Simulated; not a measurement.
A starting guess for Sn:

```yaml
crystal:
  lattice:
    - [-3.68140, 3.68140, 3.68140]
    - [3.68140, -3.68140, 3.68140]
    - [3.68140, 3.68140, -3.68140]
  atoms:
    - { symbol: Sn, position: [0.50000, 0.75000, 0.25000] }
    - { symbol: Sn, position: [0.25000, 0.50000, 0.75000] }
    - { symbol: Sn, position: [0.75000, 0.50000, 0.25000] }
    - { symbol: Sn, position: [0.50000, 0.25000, 0.75000] }
    - { symbol: Sn, position: [0.25000, 0.75000, 0.50000] }
    - { symbol: Sn, position: [0.75000, 0.25000, 0.50000] }
```

**Question.** What pressure does DFT-PBEsol with PAW potentials find here?

**Answer.** 16.7 GPa.

**Question.** Cell and atoms are relaxed under the start's symmetry. What changes?

**Answer.** The volume grows by 31.4 % and the energy changes by -422 meV/atom; space group Im-3m. Structure at the end of this first relaxation, on a coarse k-mesh:
```yaml
crystal:
  lattice:
    - [-4.03256, 4.03256, 4.03256]
    - [4.03256, -4.03256, 4.03256]
    - [4.03256, 4.03256, -4.03256]
  atoms:
    - { symbol: Sn, position: [0.50000, 0.75000, 0.25000] }
    - { symbol: Sn, position: [0.25000, 0.50000, 0.75000] }
    - { symbol: Sn, position: [0.75000, 0.50000, 0.25000] }
    - { symbol: Sn, position: [0.50000, 0.25000, 0.75000] }
    - { symbol: Sn, position: [0.25000, 0.75000, 0.50000] }
    - { symbol: Sn, position: [0.75000, 0.25000, 0.50000] }
```

The start of the workflow was typed in or built on a structure type; the Crystallography Open Database copy checked does not list it. It is not the phase usual at ambient conditions (space group No. 141). Symmetry was held in the PBEsol relaxation; whether a distortion lowers the energy is not shown. Spin–orbit coupling is left out wherever it is not named.

Potentials: the earlier of the program's two PAW sets. The files were generated under PBE; for other functionals the program regenerates the frozen cores, and for LDA and PBEsol the local potential too.
